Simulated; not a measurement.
TiH$_{8}$N$_{2}$F$_{6}$ in space group P-3m1 (No. 164; Pearson symbol hP17) at seven volumes, LDA in a plane-wave PAW code, shape and atoms relaxed at each. One row is withheld.

| V (Å³/atom) | P (GPa) | gap on the k-mesh (eV) |
|---|---|---|
| 6.951 | ? | ? |
| 7.180 | 3.05 | 5.12 |
| 7.409 | 1.38 | 5.11 |
| 7.638 | -0.01 | 5.09 |
| 7.867 | -1.09 | 5.08 |
| 8.096 | -1.92 | 5.07 |
| 8.325 | -2.49 | 5.05 |

Task: Fit the shown pressures and predict the withheld one.

Result: P = (3/2)B₀(x^(7/2) − x^(5/2))[1 + (3/4)(B′ − 4)(x − 1)] with x = (V₀/V)^(2/3). Least squares on the six rows gives V₀ = 7.635 Å³/atom, B₀ = 40.0 GPa, B′ = 7.26. At V = 6.951, x = 1.0646 and P = 5.25 GPa. The run itself gave 5.14 GPa.

Task: Do the same for the gap.

Result: A parabola in y = ln(V/V₀) gives E_g = 5.09 + (-0.5)y + (0)y² eV; at y = -0.0939 that is 5.14 eV. The run gave 5.14 eV.

The workflow started from a Materials Project entry (that database holds measured and hypothetical structures alike); the Crystallography Open Database files this formula in space group No. 164, but the cells were not matched. Its standing as an ambient phase is unchecked. The cell was relaxed with LDA under the symmetry of its start. At this level the phase is dynamically unstable (imaginary phonons). No spin polarisation was allowed. The compound is ammonium hexafluorotitanate, (NH₄)₂TiF₆, an ionic salt of NH₄⁺ and TiF₆²⁻ ions, computed without a dispersion correction.

Potentials: the later of the program's two PAW sets.
